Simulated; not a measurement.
**A Hf vacancy in monoclinic HfO2, 95 atoms, charge −4**

All numbers below come from DFT, PBEsol, PAW, plane waves.

Command (of this form; memory limits and the device number are left out):

```sh
dft run in.yaml --threads 4 --pin off --runs-dir r --events-out ev --progress --plain --backend cuda
```

The input less its lattice and atoms:

```yaml
crystal:
  symmetry: { detect: false }
kpoints:
  mp_grid: { grid: [1, 1, 1], shift: [0.25, 0.25, 0.25] }
hamiltonian:
  xc: pbesol
total_charge: -4
scf:
  occupations: { method: fermi_dirac, width: 0.01 }
relax:
  f_tol: 0.03
  max_steps: 80
  escape_saddle: false
  adjacent_minimum: "off"
output:
  forces: true
  eigenvalues: true
  populations: true
  charged_corrections: { epsilon: 18 }
```

Start:

```
Hf O
1.0
    10.19203    0.00000   -0.02812
     0.00000   10.35305    0.00000
    -1.73065    0.00000   10.39827
Hf O
31 64
Direct
  0.14053 0.02171 0.10487
  0.13716 0.02298 0.60477
  0.14279 0.51981 0.10054
  0.13724 0.52035 0.60478
  0.63889 0.02576 0.10645
  0.63789 0.02231 0.60182
  0.63897 0.52078 0.10590
  0.36188 0.26968 0.14762
  0.36467 0.26993 0.64736
  0.36281 0.77097 0.14496
  0.36378 0.76718 0.64908
  0.86074 0.27254 0.14692
  0.86262 0.26951 0.64719
  0.86288 0.77302 0.14436
  0.86041 0.77234 0.64410
  0.36373 0.47906 0.39558
  0.36127 0.47623 0.89688
  0.36302 0.98154 0.39469
  0.36139 0.97911 0.89550
  0.86148 0.47955 0.39537
  0.86077 0.47798 0.89724
  0.86186 0.97627 0.39346
  0.85982 0.97720 0.89616
  0.13739 0.22671 0.35314
  0.13869 0.23092 0.85569
  0.13784 0.72650 0.35475
  0.13639 0.72846 0.85541
  0.63937 0.22778 0.35225
  0.64040 0.22765 0.85393
  0.63376 0.72912 0.35426
  0.64073 0.72630 0.85177
  0.03596 0.17094 0.16978
  0.03475 0.16762 0.67292
  0.03478 0.66803 0.16760
  0.03393 0.66879 0.67087
  0.53668 0.17040 0.17113
  0.53829 0.17531 0.67121
  0.53414 0.66766 0.17028
  0.53764 0.67135 0.67515
  0.46356 0.41384 0.07887
  0.46547 0.41825 0.57926
  0.46937 0.92005 0.08175
  0.46235 0.91730 0.58151
  0.96334 0.42190 0.07740
  0.96569 0.41939 0.58135
  0.96048 0.92010 0.08191
  0.96522 0.91611 0.57964
  0.46298 0.33056 0.32739
  0.46672 0.33279 0.83139
  0.46354 0.83220 0.32848
  0.46507 0.83148 0.82903
  0.96516 0.33179 0.33387
  0.96307 0.33154 0.82931
  0.96489 0.83099 0.32871
  0.96340 0.83366 0.83265
  0.03771 0.08352 0.41962
  0.03716 0.08264 0.92006
  0.03602 0.57725 0.41821
  0.03379 0.58017 0.92045
  0.53591 0.08012 0.41929
  0.53465 0.08223 0.91693
  0.53169 0.58293 0.42375
  0.53319 0.57968 0.91977
  0.22601 0.37761 0.23879
  0.22450 0.38074 0.73905
  0.22576 0.87770 0.24045
  0.22150 0.87577 0.73983
  0.72190 0.38033 0.23972
  0.72386 0.37741 0.73686
  0.72380 0.87951 0.24150
  0.72783 0.87933 0.74133
  0.27466 0.12855 0.00872
  0.27481 0.12760 0.50892
  0.27499 0.62724 0.01170
  0.27242 0.62933 0.50970
  0.77920 0.12839 0.01202
  0.77477 0.12955 0.51066
  0.77623 0.63209 0.01177
  0.77817 0.62750 0.50870
  0.27381 0.12290 0.25928
  0.27689 0.12315 0.76131
  0.27909 0.61940 0.26370
  0.27666 0.62189 0.75968
  0.78010 0.12080 0.26043
  0.77805 0.12435 0.76114
  0.77841 0.62148 0.25839
  0.77888 0.62186 0.75876
  0.22496 0.36983 0.48831
  0.22370 0.37045 0.99205
  0.22133 0.87293 0.49022
  0.22260 0.87329 0.99014
  0.72527 0.36750 0.49455
  0.72420 0.37288 0.98988
  0.72126 0.87266 0.48679
  0.72400 0.87329 0.98949
```

Steps:

| step | energy less the first (eV) | largest force component (eV/Å) |
| --- | --- | --- |
| start | 0.000 | 3.947 |
| 1 | -4.540 | 0.785 |
| 2 | -4.922 | 0.229 |
| 3 | -4.953 | 0.120 |
| 4 | -4.959 | 0.037 |
| 5 | -4.959 | 0.010 |

End:

```xyz
95
Lattice="10.1920 0.0000 -0.0281 0.0000 10.3531 0.0000 -1.7307 0.0000 10.3983" Properties=species:S:1:pos:R:3 pbc="T T T"
Hf    1.2233    0.2322    1.0852
Hf    0.3434    0.2073    6.2844
Hf    1.2431    5.4007    1.0875
Hf    0.3842    5.3865    6.2561
Hf    6.3309    0.2251    1.0507
Hf    5.4619    0.2147    6.2834
Hf    6.3188    5.4186    1.0756
Hf    3.4319    2.8164    1.5274
Hf    2.5781    2.8400    6.6925
Hf    3.4371    7.9878    1.5210
Hf    2.6195    7.9588    6.7266
Hf    8.5169    2.8440    1.5108
Hf    7.6108    2.8654    6.7014
Hf    8.4999    7.9755    1.4792
Hf    7.5992    7.8858    6.6780
Hf    3.1412    4.9649    4.2041
Hf    2.1357    4.9454    9.3027
Hf    2.9834   10.1319    4.1185
Hf    2.1335   10.1337    9.3104
Hf    8.0106    4.9769    4.1574
Hf    7.2076    4.9702    9.2571
Hf    8.0797   10.1055    4.1199
Hf    7.2238   10.1064    9.2820
Hf    0.7809    2.3952    3.6895
Hf   -0.0685    2.3661    8.8649
Hf    0.7948    7.5203    3.6789
Hf   -0.0668    7.5461    8.8622
Hf    5.9164    2.3545    3.6900
Hf    5.0618    2.4097    8.8549
Hf    5.9096    7.5068    3.6905
Hf    5.0240    7.4726    8.7596
O     0.0517    1.7446    1.7728
O    -0.8215    1.7297    6.9791
O     0.0497    6.9179    1.7577
O    -0.7777    6.9257    6.9696
O     5.1879    1.7728    1.7220
O     4.3171    1.7669    6.9568
O     5.2195    7.0397    1.6503
O     4.3170    7.0709    6.9422
O     4.5619    4.3754    0.8569
O     3.5869    4.3345    6.0212
O     4.5581    9.5789    0.8606
O     3.6741    9.5856    6.0440
O     9.7053    4.3253    0.7899
O     8.8368    4.3543    6.0214
O     9.6912    9.5070    0.8043
O     8.8198    9.4712    5.9908
O     4.1478    3.3475    3.4380
O     3.2639    3.3766    8.6705
O     4.1384    8.5982    3.4399
O     3.2559    8.5860    8.6855
O     9.2496    3.4502    3.3856
O     8.4890    3.4991    8.5841
O     9.2564    8.6055    3.3827
O     8.4411    8.6558    8.5979
O    -0.3872    0.8455    4.3744
O    -1.2438    0.8616    9.5898
O    -0.3509    6.0028    4.3586
O    -1.1952    6.0183    9.5819
O     4.7310    0.8229    4.3509
O     3.8886    0.8014    9.5366
O     4.7869    5.9681    4.0458
O     3.8758    5.9639    9.5332
O     1.8739    3.9249    2.4964
O     1.0040    3.9243    7.7015
O     1.8480    9.1183    2.4878
O     0.9887    9.1043    7.6967
O     6.9341    3.9343    2.4781
O     6.1760    3.8172    7.8209
O     6.9628    9.1141    2.4754
O     6.0931    9.1097    7.6808
O     2.7919    1.3440    0.1130
O     1.9161    1.3367    5.2954
O     2.8203    6.5172    0.0984
O     1.9399    6.5251    5.2837
O     7.9008    1.3563    0.0857
O     7.0267    1.2764    5.3105
O     7.8874    6.4877    0.0980
O     7.2094    6.6257    5.1429
O     2.3550    1.2537    2.7005
O     1.4765    1.2261    7.9093
O     2.3450    6.4524    2.6790
O     1.5086    6.4161    7.8974
O     7.4665    1.2481    2.6913
O     6.6093    1.2168    7.8886
O     7.4627    6.4216    2.6340
O     6.7494    6.5340    8.0106
O     1.3120    3.8133    5.0928
O     0.5739    3.8365   10.2998
O     1.4131    9.0179    5.0701
O     0.5640    9.0158   10.3023
O     6.6442    3.7071    5.0278
O     5.6368    3.8561   10.3270
O     6.4706    9.0317    5.0911
O     5.6679    9.0048   10.2673
```

Self-consistency was reached.

Time: 59 s of wall time on one NVIDIA H100 with 4 processor threads, on a host shared with other runs; peak host memory 1.5 GiB.

Question: How much energy did the relaxation gain, and which atom moved most?

Answer: 4.96 eV in 5 steps, from a start with small random displacements; atom 62 (O) moved 0.37 Å, the median atom 0.05 Å (drift of the whole cell removed).

The one k point has no symmetry partners, which can distort the end along one axis.
